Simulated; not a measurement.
A distorted cell of TaS₂ (CdI2 type):

```xyz
3
Lattice="3.3664 0.0000 0.0000 -1.6832 2.9154 0.0000 0.0000 0.0000 5.9543" Properties=species:S:1:pos:R:3 pbc="T T T"
Ta     0.0000     0.0000     0.0000
S      0.0000     1.9436     1.5190
S      1.6832     0.9718     3.9453
```

These are r2SCAN+rVV10 (plane waves to 500 eV, PAW, scalar-relativistic) values and carry that method's errors. k mesh 13×13×7 (Γ-centred), Fermi-Dirac smearing 0.05 eV. E stands for the smeared free energy. Compression counts positive. With partly filled bands, energies and forces of such displacements shift with the k mesh and the smearing. Spin-orbit coupling is left out, though Ta is heavy. TaS2 is run without spin polarisation. TaS2 was relaxed with its symmetry unable to fall.

**Question.** Predict the force on every atom, in eV/Å.

**Answer.** 
```
atom     Fx     Fy      Fz
----  -----  -----  ------
Ta1   0.000  0.000  -3.459
S2    0.000  0.000  -1.038
S3    0.000  0.000   4.497
```

**Question.** What is the stress tensor (GPa)?

**Answer.** 
```
   -7.4      0.0      0.0
    0.0     -7.4      0.0
    0.0      0.0    -24.0
```
The pressure, a third of the trace, is -12.9 GPa.

**Question.** In it atom 3 sits (0.000, 0.000, -0.490) Å away from its relaxed site. What is its energy relative to the relaxed cell?

**Answer.** 1323 meV/cell.

(For displaced atoms, the force is minus the slope of the energy, and its curvature is a force constant, which sets phonon frequencies.)
